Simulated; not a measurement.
HfGeN₄Si:
```
CELL_PARAMETERS angstrom
      3.10518     0.00000     0.00000
     -1.55259     2.68916     0.00000
      0.00000     0.00000    40.00000
ATOMIC_POSITIONS crystal
  N  0.66667 0.33333 0.41143
  Si 0.00000 0.00000 0.42301
  N  0.00000 0.00000 0.46689
  Hf 0.33333 0.66667 0.49700
  N  0.66667 0.33333 0.52681
  Ge 0.66667 0.33333 0.57363
  N  0.00000 0.00000 0.58857
```
The layer is periodic in x and y and isolated along z.

Relaxed with PBE.

All from the unnamed program at the PBE level (PAW), unless another level is named. Give the band gap.

1.28 eV (indirect).

Predict the ionisation potential (Kohn–Sham).

6.33 from the upper, 6.36 eV from the lower vacuum level.

And the hole effective mass, in the valley at Γ?

band 1: 0.97 mₑ; band 2: 0.29 mₑ.

What about the electron effective mass, in the valley at M?

0.21 along x, 1.2 along y (mₑ).

Space group P3m1 (Janus MA2Z4-type). The layer was typed in or built on a layer type; whether it exists free-standing was not checked. The cell was relaxed with PBE under the symmetry of its start; whether a distortion lowers the energy is not shown. No spin polarisation was allowed. Spin–orbit coupling is left out wherever it is not named.

Potentials: the later of the program's two PAW sets.
